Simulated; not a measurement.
In DFT-PBE with PAW potentials, LiCu₂P₂ in the tetragonal phase (I4/mmm; P on 4e, Cu on 4d, Li on 2a) relaxes to a = 3.899 Å, c = 9.528 Å. Against the elements it lies at -0.34 eV/atom, with no fitted shifts.

Electronic character: metallic (no gap).

An equation-of-state fit gives a bulk modulus of 897 kbar.

The workflow started from an entry of the Crystallography Open Database (COD). Whether it is the stable phase at ambient conditions was not checked. The cell was relaxed with PBE under the symmetry of its start; its stability against distortions is not shown here. No spin polarisation was allowed. The references are the lowest solids computed at this level, not always the standard phases.

Potentials: the later of the program's two PAW sets.
